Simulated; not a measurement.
Relaxed-ion elastic tensor of Rb (bcc (W type), Im-3m) in GPa (Voigt order), plane-wave PAW PBEsol; density 1.64 g/cm³, 86.53 Å³ per atom.

```
3.2  2.7  2.7  0.0  0.0  0.0
2.7  3.2  2.7  0.0  0.0  0.0
2.7  2.7  3.2  0.0  0.0  0.0
0.0  0.0  0.0  2.1  0.0  0.0
0.0  0.0  0.0  0.0  2.1  0.0
0.0  0.0  0.0  0.0  0.0  2.1
```

Q: Is the crystal mechanically stable?

A: Yes: the smallest eigenvalue of C is 0.5 GPa.

Q: Work out the Voigt, Reuss and Hill averages.

A: K_V = 2.9, K_R = 2.9, K_H = 2.9; G_V = 1.4, G_R = 0.5, G_H = 0.9 GPa.

Q: Give Young's modulus, Poisson's ratio, Pugh's ratio and the universal anisotropy index.

A: E = 9KG/(3K + G) = 2.5 GPa; ν = 0.35; K/G = 3.09 (ductile by the Pugh limit of 1.75); A_U = 5G_V/G_R + K_V/K_R − 6 = 8.62.

Q: Estimate the sound speeds and the Debye temperature.

A: v_l = √((K + 4G/3)/ρ) = 1590 m/s, v_t = √(G/ρ) = 756 m/s, mean 850 m/s; Θ = (h/k)(3n/4πV)^(1/3) v_m = 57.2 K.

Q: Give the Zener ratio and Young's modulus along [100], [110] and [111].

A: A = 2C44/(C11 − C12) = 9.08; 1/E = S11 − 2(S11 − S12 − S44/2)Γ with Γ = 0, 1/4, 1/3 gives 0.7, 2.0, 5.1 GPa.

Q: Solve the Christoffel equation for the three sound speeds along [100], [110], [111].

A: Eigenvalues of C_ijkl n_j n_l equal ρv². In km/s, slowest first: [100] 1.14, 1.14, 1.40; [110] 0.38, 1.14, 1.76; [111] 0.73, 0.73, 1.87.

The PBEsol relaxation kept the symmetry of its start. As this level gives no gap, shear constants depend on the k-mesh and smearing (Fermi–Dirac, 0.1 eV here).

Potentials: the earlier of the program's two PAW sets. The files were generated under PBE; for other functionals the program regenerates the frozen cores, and for LDA and PBEsol the local potential too.
